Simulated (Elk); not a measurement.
Compton profiles of CdPd (P4/mmm)

```
CELL_PARAMETERS angstrom
3.02760 0.00000 0.00000
0.00000 3.02760 0.00000
0.00000 0.00000 3.63100
ATOMIC_POSITIONS crystal
Cd 0.00000 0.00000 0.00000
Pd 0.50000 0.50000 0.50000
```

Conventional cell: a = 3.028 Å, b = 3.028 Å, c = 3.631 Å, α = 90.00°, β = 90.00°, γ = 90.00°. Cd (atom 1) has 8 Pd at 2.81 Å and 4 Cd at 3.03 Å as nearest neighbours. Pd (atom 2) is surrounded by 8 Cd at 2.81 Å and 4 Pd at 3.03 Å.

Unless marked otherwise, the numbers come from PBEsol, all-electron APW+lo in Elk 11.2.3 with local patches, scalar-relativistic. k mesh 10×10×8, Fermi-Dirac smearing of 0.027 eV, RKmax 7.5. Cell and positions are as listed in the database, not relaxed.

The momentum density of the 36 electrons in bands (cores left out) is summed up to 8 bohr⁻¹ and integrated over planes: J(p) = ∬ ρ(p) d²p⊥, in electrons a cell per bohr⁻¹, impulse approximation, no correlation correction.

Task: What are the directional profiles (Cartesian directions)?

Result: 

```json
{"p (bohr⁻¹)": "0.00", "J[x]": "10.823", "J[z]": "10.845"}
{"p (bohr⁻¹)": "0.25", "J[x]": "10.543", "J[z]": "10.570"}
{"p (bohr⁻¹)": "0.50", "J[x]": "9.551", "J[z]": "9.653"}
{"p (bohr⁻¹)": "0.75", "J[x]": "8.253", "J[z]": "8.245"}
{"p (bohr⁻¹)": "1.00", "J[x]": "7.369", "J[z]": "7.264"}
{"p (bohr⁻¹)": "1.25", "J[x]": "6.262", "J[z]": "6.142"}
{"p (bohr⁻¹)": "1.50", "J[x]": "4.988", "J[z]": "4.971"}
{"p (bohr⁻¹)": "1.75", "J[x]": "3.795", "J[z]": "3.965"}
{"p (bohr⁻¹)": "2.00", "J[x]": "3.020", "J[z]": "3.050"}
{"p (bohr⁻¹)": "2.25", "J[x]": "2.329", "J[z]": "2.293"}
{"p (bohr⁻¹)": "2.50", "J[x]": "1.700", "J[z]": "1.632"}
{"p (bohr⁻¹)": "2.75", "J[x]": "1.172", "J[z]": "1.199"}
{"p (bohr⁻¹)": "3.00", "J[x]": "0.839", "J[z]": "0.861"}
{"p (bohr⁻¹)": "3.25", "J[x]": "0.618", "J[z]": "0.623"}
{"p (bohr⁻¹)": "3.50", "J[x]": "0.450", "J[z]": "0.443"}
{"p (bohr⁻¹)": "3.75", "J[x]": "0.329", "J[z]": "0.327"}
{"p (bohr⁻¹)": "4.00", "J[x]": "0.243", "J[z]": "0.246"}
```

Task: How many electrons have |p| along the first direction under 4 bohr⁻¹?

Result: Twice the area under J[x] is 33.38 (the cutoff trims the planes, and the coarse grid in p adds an error of a per cent or so) of 36; the rest lies at higher momentum, in the tails that orthogonality to the cores and any tightly bound shells give, or beyond the cutoff.

Known limits: this read-out of Elk was held against a second program or published values on a few crystals only; momentum cutoff trims the tails of tight shells; anisotropy of a metal carries mesh noise.

Cost: the Elk run behind this (2 atoms in its input, one SCF iteration) took 2.1 min of wall time on one thread of Arm Neoverse V1. Launch command: `OMP_NUM_THREADS=1 elk`. The host was shared with other jobs.
